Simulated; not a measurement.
MgTe in space group P6_3mc (No. 186; Pearson symbol hP12), the unnamed program at the r²SCAN level (PAW), all energies at zero smearing, with the estimated change up to a 700 eV cutoff added, with one set of potentials and settings (totals compare only within such a set). Cell of 12 atoms (6 Mg, 6 Te): -53540.117 eV.

```csv
element,reference phase,E (eV/atom)
Mg,"P6_3/mmc, 2 atoms in the cell",-1926.4086
Te,"P3_121, 3 atoms in the cell",-6994.8235
```

Formation energy per atom, worked out: (-53540.117 − 6×(-1926.4086) − 6×(-6994.8235))/12 = -1.060 eV/atom (-102 kJ per mol of atoms), at 0 K, without zero-point energy or fitted corrections.

The cell is a constructed one: a structure type filled with these elements; the Crystallography Open Database files this formula in space group No. 186, but the cells were not matched. Whether it is the stable phase at ambient conditions was not checked. The cell was relaxed with r²SCAN under the symmetry of its start; its stability against distortions is not shown here. The references are the lowest solids computed at this level, not always the standard phases. Spin–orbit coupling is left out wherever it is not named.

Potentials: the later of the program's two PAW sets.
